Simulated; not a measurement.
Relaxed ZrS$_{2}$ (CdI2 type):

```
CELL_PARAMETERS angstrom
      3.63482     0.00000     0.00000
     -1.81741     3.14785     0.00000
      0.00000     0.00000     5.71966
ATOMIC_POSITIONS crystal
  Zr 0.00000 0.00000 0.00000
  S  0.33333 0.66667 0.25534
  S  0.66667 0.33333 0.74466
```

Scan: atom 3 (S, nearest neighbour Zr at 2.557 Å; its periodic images, 3.6 Å or more away, move with it) is displaced along Cartesian z, direction (0.000, 0.000, 1.000) in Cartesian axes, by s. The other atoms stay.

Computed with PBE-D3(BJ) (plane waves to 420 eV, PAW, scalar-relativistic). k mesh 8×8×5 (Γ-centred), Fermi-Dirac smearing 0.05 eV. E stands for the smeared free energy. As the smearing reaches across the gap at some points, energies and forces of such displacements shift with the k mesh and the smearing. ZrS2 is run without spin polarisation. ZrS2 was relaxed with its symmetry unable to fall. The zero of ΔE is the undisplaced structure. The last digit holds for this mesh only.

```json
[
 {"s (Å)": "-0.770", "ΔE (meV/cell)": "2177.8"},
 {"s (Å)": "-0.616", "ΔE (meV/cell)": "1504.2"},
 {"s (Å)": "-0.462", "ΔE (meV/cell)": "904.8"},
 {"s (Å)": "-0.308", "ΔE (meV/cell)": "425.2"},
 {"s (Å)": "-0.154", "ΔE (meV/cell)": "111.4"},
 {"s (Å)": "0.000", "ΔE (meV/cell)": "0.0"},
 {"s (Å)": "0.154", "ΔE (meV/cell)": "117.9"},
 {"s (Å)": "0.308", "ΔE (meV/cell)": "480.7"},
 {"s (Å)": "0.462", "ΔE (meV/cell)": "1089.0"},
 {"s (Å)": "0.616", "ΔE (meV/cell)": "1923.2"},
 {"s (Å)": "0.770", "ΔE (meV/cell)": "2937.6"}
]
```

What force constant k = d²E/ds² at s = 0 does the table give?

9.7 eV/Å². It is the second difference of the nearest points, corrected with the next pair.

With k = 9.71 eV/Å² from the forces, is the well harmonic out to s = 0.770 Å?

½ks² = 2878 meV/cell against the computed 2938 meV/cell, so the well is close to harmonic there.

(A displaced cell: forces are minus the slopes of the energy, force constants its curvatures, and phonons follow from these.)
